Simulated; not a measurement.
K$_{2}$Te (anti-fluorite, space group No. 225), plane-wave PAW PBEsol. The conduction-band minimum lies at Γ, with 1 equivalent valley. Second derivatives d²E/dk² of the lowest band at one valley (eV·Å²), along Cartesian directions:

| direction | d²E/dk² |
|---|---|
| [100] | 26.07 |
| [010] | 26.07 |
| [001] | 26.07 |
| [110] | 26.06 |
| [101] | 26.06 |
| [011] | 26.06 |

Q: Find the principal effective masses, the density-of-states mass and the conductivity mass.

A: Off-diagonal terms follow from H_xy = H[110] − (H_xx + H_yy)/2, and m*/mₑ = 7.620 eV·Å² over each eigenvalue: 0.29, 0.29, 0.29. One valley's DOS mass (m₁m₂m₃)^(1/3) = 0.29, conductivity mass 3/(Σ 1/mᵢ) = 0.29 mₑ.

Q: What effective density of states Nc follows at 300 K for parabolic valleys?

A: Nc = 2.509e19 × 1 × (0.29)^(3/2) ≈ 3.9e18 cm⁻³.

Space group Fm-3m (anti-fluorite). The workflow started from a Materials Project entry (that database holds measured and hypothetical structures alike); the Crystallography Open Database files this formula in space group No. 225, but the cells were not matched. Whether it is the stable phase at ambient conditions was not checked. The cell was relaxed with PBEsol under the symmetry of its start; its stability against distortions is not shown here. Scalar-relativistic: spin–orbit coupling is off unless named, which matters more the heavier the elements.

Potentials: the later of the program's two PAW sets.

Edges and masses are those of Kohn–Sham bands, whose gap is no quasiparticle gap.
